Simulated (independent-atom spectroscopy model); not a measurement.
Simulated ion backscattering from a thin film (Rutherford cross sections with L'Ecuyer screening, mean atomic weights, no energy loss or resonances); ideal resolution, and atoms about as light as the ion give no peak. Conditions: 0.2 MeV ¹H ions, scattering angle 165°.

Question: Which composition gives this spectrum?

```csv
energy (keV),relative intensity
189.4,53.6
194.4,14.2
196.0,100.0
```

In this model the signal per atom, relative to the largest, is 0.179 for the peak at 189.4, 0.569 for the peak at 194.4, 1.00 for the peak at 196.0.

A. CeGe₁₂Pt₄
B. CeGe₂Pt
C. CeGePt
D. CeGe₂Pt₂

Answer: A. Assignments: 189.4 Ge, 194.4 Ce, 196.0 Pt. Intensity over signal per atom gives Ge 53.6/0.179 ≈ 300, Ce 14.2/0.569 ≈ 25, Pt 100.0/1.00 ≈ 100, in the ratio 12 : 1 : 4.
